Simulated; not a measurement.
ZrCl2 in space group R3m (No. 160; Zr on 3a, Cl on 3a, Cl on 3a), r²SCAN+D4 in a plane-wave PAW code. The conduction-band minimum lies on the Γ–S0 line, 35 % of the way from Γ, with 6 equivalent valleys. Second derivatives d²E/dk² of the lowest band at one valley (eV·Å²), along Cartesian directions:

| direction | d²E/dk² |
|---|---|
| [100] | 11.63 |
| [010] | 9.198 |
| [001] | 8.702 |
| [110] | 8.306 |
| [101] | 10.20 |
| [011] | 8.933 |

Find the principal effective masses, the density-of-states mass and the conductivity mass.

Off-diagonal terms follow from H_xy = H[110] − (H_xx + H_yy)/2, and m*/mₑ = 7.620 eV·Å² over each eigenvalue: 0.59, 0.88, 0.95. One valley's DOS mass (m₁m₂m₃)^(1/3) = 0.79, conductivity mass 3/(Σ 1/mᵢ) = 0.77 mₑ.

What effective density of states Nc follows at 300 K for parabolic valleys?

Nc = 2.509e19 × 6 × (0.79)^(3/2) ≈ 1.1e20 cm⁻³.

The workflow started from a Materials Project entry (that database holds measured and hypothetical structures alike); the Crystallography Open Database files this formula in space group No. 160, but the cells were not matched. Its standing as an ambient phase is unchecked. The r²SCAN+D4 relaxation kept the symmetry of its start; whether a distortion lowers the energy is not shown. No spin polarisation was allowed. Scalar-relativistic: spin–orbit coupling is off unless named, which matters more the heavier the elements.

Potentials: the later of the program's two PAW sets.

Edges and masses are those of Kohn–Sham bands, whose gap is no quasiparticle gap.
